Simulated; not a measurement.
**SnAs2: balancing the decomposition**

All numbers below come from an electronic-structure code, DFT PBE, scalar-relativistic, plane waves, PAW. All cells share a 420 eV cutoff and Γ-centred k meshes spaced at most about 0.3 Å⁻¹ (about 0.25 or finer for metals, 2π included). No spin polarisation.

Formation energies are uncorrected and refer to the elements' standard structures at the same level. The references include grey tin.

These are static total energies at zero pressure. No dispersion correction is applied, so the spacing and binding between layers, chains or molecules are poorly described (SnAs2 P-6m2). In Sn4As3 R-3m an odd number of electrons in the primitive cell allows no gap without spin; a larger cell or a magnetic state could open one. The reference form of As is held partly by dispersion forces, which this level lacks.

A trial structure of SnAs2 (reached from: NbS2 type (P-6m2); relaxed: space group P-6m2 (No. 187), a = 3.037 Å, c = 14.203 Å) has a formation energy of 0.507 eV/atom. At its composition the lowest mixture among the elements and 4 reference phases computed alike (others may be missing) consists of these:

```tsv
phase	source	ΔE_f (eV/atom)
As (solid)	element	-0.001
Sn4As3 (R-3m)	COD	-0.074
```

The lowest database cell of As (-0.001) lies slightly below the reference, hence the non-zero entry.

Q: Write the balanced decomposition and find its energy per atom, per formula unit and per mole of formula units.

A: Balancing Sn and As gives 4 SnAs2 → 5 As + Sn4As3. The left side holds 12 atoms, and the products take 5/12 (As) and 7/12 (Sn4As3) of them. The mixture therefore lies at 5/12 × (-0.001) + 7/12 × (-0.074) = -0.044 eV/atom. The reaction energy is -0.044 − (0.507) = -0.551 eV/atom. Times 3 atoms that is -1.653 eV per SnAs2, and times 96.485 it is -159 kJ per mole of SnAs2. Decomposition is downhill, so the trial structure is unstable against this mixture.
